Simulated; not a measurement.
ZnO:
```cif
data_O4Zn4
_chemical_formula_sum 'O4 Zn4'
_space_group_name_H-M_alt 'Fm-3m'
_space_group_IT_number 225
_space_group_name_Hall '-F 4 2 3'
_cell_length_a 4.26752
_cell_length_b 4.26752
_cell_length_c 4.26752
_cell_angle_alpha 90.000
_cell_angle_beta 90.000
_cell_angle_gamma 90.000
loop_
_atom_site_label
_atom_site_type_symbol
_atom_site_symmetry_multiplicity
_atom_site_Wyckoff_symbol
_atom_site_fract_x
_atom_site_fract_y
_atom_site_fract_z
_atom_site_occupancy
O1 O 4 a 0.00000 0.00000 0.00000 1
Zn1 Zn 4 b 0.50000 0.50000 0.50000 1
```
(The calculation used a cell of 2 atoms; values per cell refer to that cell.)

Relaxed with r²SCAN.

Give the optical modes at the zone centre with their infrared and Raman activity from DFPT, r²SCAN in a plane-wave PAW code.

Transverse frequencies, without the LO–TO term; a row sums one degenerate level.

```json
[
 {"ω (cm⁻¹)": "240", "degeneracy": "3", "IR ((D/Å)²/amu)": "31.01", "Raman (Å⁴/amu)": "0", "activity": "IR", "symmetry": "T1u"}
]
```

How high does the top mode go among those that the LO–TO term moves?

544 cm⁻¹ for q along x.

This is a known high-pressure phase of the composition, computed here at zero pressure and temperature. Symmetry was held in the r²SCAN relaxation; of distortions, only those at the zone centre were tested. The volume moved by 16 % from the start of the relaxation.

Potentials: the later of the program's two PAW sets.
